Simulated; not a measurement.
Input and command of a plane-wave DFT calculation:

```yaml
crystal:
  lattice:
    - [2.7704872841, 0.0, 0.0]
    - [0.0, 2.7704872841, 0.0]
    - [0.0, 0.0, 24.8770910374]
  atoms:
    - { symbol: Pt, position: [0.5, 0.5, 0.3416798205] }
    - { symbol: Pt, position: [0.0, 0.0, 0.4204281896] }
    - { symbol: Pt, position: [0.5, 0.5, 0.4982057973] }
    - { symbol: Pt, position: [0.0, 0.0, 0.5745140848] }
    - { symbol: F, position: [0.3333333333, 0.3333333333, 0.6323986661] }
basis:
  ecutwfc: 420
kpoints:
  mp_grid: { grid: [10, 10, 1] }
hamiltonian:
  xc: pbesol
scf:
  occupations: { method: gaussian, width: 0.1 }
output:
  forces: true
  eigenvalues: true
  write_density: true
  write_potential: true
  elf: true
  volumetric_format: npy
relax:
  adjacent_minimum: "off"
  f_tol: 0.02
  max_steps: 25
  constraints: [{ sites: [0, 1, 2, 3] }, { site: 4, fix: xy }]
efield:
  axis: 3
  dipole_correction: true
  ramp_width: 0.04
```

```bash
dft run input.yaml --threads 2 --pin off --max-ram 5120MiB --backend cpu --events-out ev --progress --plain --runs-dir out
```

Processor: Arm Neoverse V2, 2 threads, on a host shared with other jobs.

Q: How long does it run, and how much memory does it take?

A: About 62 s on 2 threads of Arm Neoverse V2, with other jobs on the host, peak memory 0.54 GiB. It solves 48 bands at 31 k points (the mesh reduced by symmetry) with about 3791 plane waves, in 28 SCF iterations over 4 ionic steps.
